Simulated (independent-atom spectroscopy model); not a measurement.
**TbScSb: ion backscattering**

Material: TbScSb, density 6.966 g/cm³ (from a DFT-relaxed cell). Calculated for a thin film: kinematic factor at the mean atomic weight, Rutherford cross section in the laboratory frame with L'Ecuyer screening, area = atoms × cross section. Energy loss, isotope splitting and nuclear resonances are left out, resolution is ideal, and atoms about as light as the ion give no peak.

Conditions: 0.2 MeV ¹H ions, scattering angle 120°.

```
energy (keV)  assignment  relative intensity  kinematic factor  cross section (b/sr)
       187.0          Sc                11.0            0.9350                  25.0
       195.1          Sb                62.7            0.9755                   143
       196.2          Tb               100.0            0.9812                   228
```

Question: How do the shares of the listed intensity compare with the atomic fractions?

Answer: Tb: 57.6 % of the intensity, 33.3 % of the atoms; Sb: 36.1 % of the intensity, 33.3 % of the atoms; Sc: 6.3 % of the intensity, 33.3 % of the atoms. The Rutherford cross section grows roughly as Z².
